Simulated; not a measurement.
AlN in space group P4_2/mnm (No. 136; Al on 4g, N on 4f) at seven volumes, DFT-PBEsol with PAW potentials, shape and atoms relaxed at each. One row is withheld.

| V (Å³/atom) | P (GPa) | gap on the k-mesh (eV) |
|---|---|---|
| 9.912 | 20.73 | 4.34 |
| 10.239 | 12.88 | 4.15 |
| 10.566 | 6.01 | 3.95 |
| 10.893 | 0.00 | 3.76 |
| 11.220 | -5.22 | 3.57 |
| 11.546 | ? | ? |
| 11.873 | -13.69 | 3.20 |

### Question
Fit the shown pressures and predict the withheld one.

### Answer
P = (3/2)B₀(x^(7/2) − x^(5/2))[1 + (3/4)(B′ − 4)(x − 1)] with x = (V₀/V)^(2/3). Least squares on the six rows gives V₀ = 10.894 Å³/atom, B₀ = 186 GPa, B′ = 3.57. At V = 11.546, x = 0.9620 and P = -9.74 GPa. The run itself gave -9.76 GPa.

### Question
Do the same for the gap.

### Answer
A parabola in y = ln(V/V₀) gives E_g = 3.76 + (-6.3)y + (-2)y² eV; at y = 0.0581 that is 3.38 eV. The run gave 3.38 eV.

The start of the workflow was typed in or built on a structure type; neither database checked (COD, Materials Project) lists it. It is not the phase usual at ambient conditions (wurtzite, space group No. 186). The PBEsol relaxation kept the symmetry of its start; phonons on a q-mesh show no instability.

Potentials: the later of the program's two PAW sets.
